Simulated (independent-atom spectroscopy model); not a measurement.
## X-ray reflectivity of C / ZrN / Ni / ZnO / Si

Simulated: specular X-ray reflectivity by Parratt recursion with Névot-Croce roughness and Henke factors; no beam divergence or background; θ is the grazing angle of incidence, not 2θ. Photon energy 17479.3 eV; layers from the top.

| layer | density (g/cm³) | thickness (nm) | roughness of its top (nm) |
| --- | --- | --- | --- |
| C | 1.94 | 2.92 | 0.18 |
| ZrN | 6.38 | 35.3 | 0.97 |
| Ni | 7.64 | 10.1 | 0.25 |
| ZnO | 5.22 | 1.98 | 0.37 |
| Si | 2.33 | substrate | 0.62 |

```
θ (°)  log₁₀ R
 0.06     0.00
 0.07     0.00
 0.08     0.00
 0.09    -0.01
  0.1    -0.01
 0.11    -0.01
 0.12    -0.01
 0.13    -0.02
 0.14    -0.02
 0.15    -0.05
 0.16    -0.86
 0.17    -0.22
 0.18    -0.99
 0.19    -0.47
  0.2    -0.77
 0.21    -1.47
 0.22    -1.08
 0.23    -1.48
 0.24    -4.23
 0.25    -2.13
 0.26    -2.60
 0.27    -2.88
 0.28    -2.15
 0.29    -2.26
  0.3    -2.67
 0.31    -2.40
 0.32    -2.24
 0.33    -2.39
 0.34    -2.66
 0.35    -2.80
 0.36    -2.88
 0.37    -3.05
 0.38    -3.27
 0.39    -3.63
  0.4    -4.43
 0.41    -5.06
 0.42    -5.35
 0.43    -4.54
 0.44    -3.67
 0.45    -3.42
 0.46    -3.58
 0.47    -4.34
 0.48    -4.02
 0.49    -3.45
  0.5    -3.36
 0.51    -3.64
 0.52    -4.63
 0.53    -4.24
 0.54    -3.61
 0.55    -3.49
```

The reflectivity stays below one half from 0.18° on. Away from its ends the grid shows 9 minima deeper than 0.02 in log₁₀ R, and log₁₀ R is -3.5 at 0.55°.
